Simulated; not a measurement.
CuCl₂:
Space group C2/m (No. 12); a = 8.148 Å, b = 3.285 Å, c = 6.723 Å, α = γ = 90.00°, β = 115.97°

| atom | site | symmetry | x | y | z |
|---|---|---|---|---|---|
| Cu | 2a | 2/m | 0.0000 | 0.0000 | 0.0000 |
| Cl | 4i | m | 0.4891 | 0.0000 | 0.2264 |
(The calculation used a cell of 3 atoms; values per cell refer to that cell.)

Relaxed at zero pressure with plane-wave PAW PBE.

The volume is lowered by 6 % and shape and atoms relax at that volume. What pressure results, and how do the axes share the change?

0.2 GPa; a -4.0 %, b 0.1 %, c -1.3 %; the energy rises by 1 meV/atom.

Give the new structure.


Space group C2/m (No. 12); a = 7.825 Å, b = 3.288 Å, c = 6.634 Å, α = γ = 90.00°, β = 116.99°

```json
[
 {"atom": "Cu", "site": "2a", "symmetry": "2/m", "x": "0.0000", "y": "0.0000", "z": "0.0000"},
 {"atom": "Cl", "site": "4i", "symmetry": "m", "x": "0.4924", "y": "0.0000", "z": "0.2315"}
]
```

The phase is kept; no other phase was compared at this pressure.

The workflow started from an entry of the Crystallography Open Database (COD). Its standing as an ambient phase is unchecked. Symmetry was held in the PBE relaxation; its stability against distortions is not shown here. The run is not spin-polarised. The volume lies over 15 % above that of the usual cell of this phase: another minimum, or an error of the functional. A crystal of weakly bound chains computed without a dispersion correction: the cell and the soft elastic constants depend strongly on that.

Potentials: the later of the program's two PAW sets.
